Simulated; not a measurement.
Computed with DFT PBE, scalar-relativistic, plane waves, PAW. No spin polarisation.

A search for GeMo₃Pt relaxed 21 candidates briefly (structure types from databases with the species swapped and random cells on Wyckoff sites, of up to 10 atoms) and refined the best few, then tested the leader with random kicks and phonons.

Energies over the elements count from the elements' standard structures at the same level, with no fitted energy shifts.

Task: What did the search find?

Result: Space group P6_3/m (No. 176), hexagonal, a = 6.368 Å, c = 4.713 Å. Around Ge lie 2 Ge at 2.36 Å and 6 Mo at 2.62 Å; around Mo lie 2 Ge at 2.62 Å, 1 Pt at 2.63 Å, 2 Mo at 2.65 Å, 2 Pt at 2.81 Å and 6 Mo at 3.24–3.32 Å; Pt is surrounded by 3 Mo at 2.63 Å and 6 Mo at 2.81 Å. It came from a cell built on the sites of a database cell of BaMnO3 (P6_3/mmc), after a further fall when its atoms were moved at random. Its energy over the elements is +0.25 eV/atom, and it has no gap on the mesh. Its phonons show no mode under −5 cm⁻¹ on the q points computed, but dip to 27i cm⁻¹ between them, so its stability is open.

```xyz
10
Lattice="6.3676 0.0000 0.0000 -3.1838 5.5145 0.0000 0.0000 0.0000 4.7129" Properties=species:S:1:pos:R:3 pbc="T T T"
Ge    0.0000    0.0000    2.3564
Ge    0.0000    0.0000    0.0000
Mo   -0.5938    2.2690    3.5347
Mo    4.1057    0.6202    1.1782
Mo    1.5157    3.8657    3.5347
Mo    3.7776    3.2455    1.1782
Mo   -0.9219    4.8943    3.5347
Mo    1.6681    1.6488    1.1782
Pt    0.0000    3.6764    1.1782
Pt    3.1838    1.8382    3.5347
```

It is the lowest found for this formula, but the separate elements lie lower; larger cells weren't tried. Spin–orbit coupling, which can matter for Pt, is left out. The runs of the search kept here took about 270 CPU minutes on Intel(R) Xeon(R) Processor @ 2.70GHz, a shared host. Some types were kept out of the candidates beforehand, so the set may lack a known form.
